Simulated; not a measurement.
Computed properties of Ca₃SbN

Ca3SbN:
```
CELL_PARAMETERS angstrom
      4.80312     0.00000     0.00000
      0.00000     4.80312     0.00000
      0.00000     0.00000     4.80312
ATOMIC_POSITIONS crystal
  Ca 0.00000 0.50000 0.50000
  Ca 0.50000 0.00000 0.50000
  Ca 0.50000 0.50000 0.00000
  Sb 0.00000 0.00000 0.00000
  N  0.50000 0.50000 0.50000
```

Space group Pm-3m (No. 221), anti-perovskite; conventional cell a = 4.8031 Å, b = 4.8031 Å, c = 4.8031 Å, α = 90.00°, β = 90.00°, γ = 90.00°.

Method: DFT-PBEsol with PAW potentials. Structure relaxed to zero pressure with the same functional. Other levels are named where they apply.

**Cell and energy**

| Quantity | Value |
|---|---|
| Volume per atom | 22.16 Å³ |
| Density | 3.84 g/cm³ |
| Formation energy from the elements (no fitted shifts) | -1.17 eV/atom |

**Electronic structure**

| Property | Value |
|---|---|
| Band gap | 0.33 eV (direct) |
| Valence-band maximum | at Γ |
| Conduction-band minimum | at Γ |
| Electron effective mass, band 1 of 2 at the edge | 0.86 along [100], 0.23 along [110], 0.13 along [111] (mₑ) |
| Electron effective mass, band 2 of 2 at the edge | 0.073 along [100], 0.094 along [110], 0.13 along [111] (mₑ) |
| Electron effective mass with spin–orbit coupling, band 1 of 2 at the edge | 0.86 along [100], 0.22 along [110], 0.15 along [111] (mₑ) |
| Electron effective mass with spin–orbit coupling, band 2 of 2 at the edge | 0.060 along [100], 0.075 along [110], 0.090 along [111] (mₑ) |
| Hole effective mass, band 1 of 3 at the edge | 0.32 along [100], 0.32 along [110], 0.16 along [111] (mₑ) |
| Hole effective mass, band 2 of 3 at the edge | 0.32 along [100], 0.13 along [110], 0.16 along [111] (mₑ) |
| Hole effective mass, band 3 of 3 at the edge | 0.065 along [100], 0.094 along [110], 0.11 along [111] (mₑ) |
| Hole effective mass with spin–orbit coupling, band 1 of 2 at the edge | 0.29 along [100], 0.15 along [110], 0.100 along [111] (mₑ) |
| Hole effective mass with spin–orbit coupling, band 2 of 2 at the edge | 0.060 along [100], 0.075 along [110], 0.099 along [111] (mₑ) |
| HSE06 gap on the PBEsol cell | 1.07 eV |
| Gap with spin–orbit coupling | 0.22 eV |

**Mechanics**

| Quantity | Value |
|---|---|
| Bulk modulus (Birch–Murnaghan fit) | 623 kbar |
| Pressure derivative B′ | 4.2 |
| Elastic constants (relaxed ions, GPa) | C11 = 135, C12 = 26.1, C44 = 52.7 |
| Mechanical stability | stable (all eigenvalues of C positive) |
| Hill bulk and shear moduli | 62.4 and 53.4 GPa |
| Young's modulus | 125 GPa |
| Poisson's ratio | 0.17 |
| Debye temperature from the elastic constants | 435 K |

**Dielectric response**

| Property | Value |
|---|---|
| Electronic dielectric constant ε∞ (DFPT) | 11.4 |
| Born charges (a third of the trace) | Ca +2.47, Sb -3.21, N -4.18 e |

**Charges**

| Quantity | Value |
|---|---|
| Bader charges | Ca +1.31, Sb -1.97, N -1.96 e |

The first step of the workflow began from a Materials Project structure, measured or hypothetical; the Crystallography Open Database copy checked does not list it. Its standing as an ambient phase is unchecked. The PBEsol relaxation kept the symmetry of its start; whether a distortion lowers the energy is not shown. The references are the lowest solids computed at this level, not always the standard phases (solids in place of the gases). Spin–orbit coupling is left out wherever it is not named.

Potentials: the later of the program's two PAW sets.
